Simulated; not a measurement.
SrN₂:
```
CELL_PARAMETERS angstrom
     -1.85757     1.85757     3.07845
      1.85757    -1.85757     3.07845
      1.85757     1.85757    -3.07845
ATOMIC_POSITIONS crystal
  Sr 0.00000 0.00000 0.00000
  N  0.60030 0.60030 0.00000
  N  0.39970 0.39970 0.00000
```

Relaxed with LDA. Special points in fractions of this cell's reciprocal vectors: Γ (0.000, 0.000, 0.000); X (0.000, 0.000, 0.500); P (0.250, 0.250, 0.250); N (0.000, 0.500, 0.000); M (0.500, 0.500, -0.500); S (0.341, 0.659, -0.341); S0 (-0.341, 0.341, 0.341); R (-0.182, 0.182, 0.500); G (0.500, 0.500, -0.182).

Q: List the band energies nearest the Fermi level at these points for the unnamed program at the LDA level (PAW).

A: In eV from the Fermi level; about four levels below and three above (degenerate sets whole), none deeper than 8.9 eV; points with the same levels are listed once.

```tsv
k	below	above
Γ	-6.29 -6.29 -1.12 -1.12	1.96 2.59 4.96
X	-6.71 -6.63 -6.29 -2.92	1.03 5.38 6.92
P	-6.60 -6.60 -5.70 -1.10 -1.10	5.58 6.46 6.46
N	-7.65 -7.20 -5.72 -0.07	0.60 3.70 4.90
M	-6.49 -6.49 -5.99	0.32 1.37 1.37
S	-7.38 -6.99 -6.22	0.39 0.97 2.43
R	-7.16 -6.71 -6.32 -1.59	1.14 4.18 5.96
```

Space group I4/mmm (MoSi2 or CaC2 type). The first step of the workflow began from a Materials Project structure, measured or hypothetical; the Crystallography Open Database copy checked does not list it. Its standing as an ambient phase is unchecked. The LDA relaxation kept the symmetry of its start; its stability against distortions is not shown here. Spin–orbit coupling is left out wherever it is not named.

Potentials: the later of the program's two PAW sets.
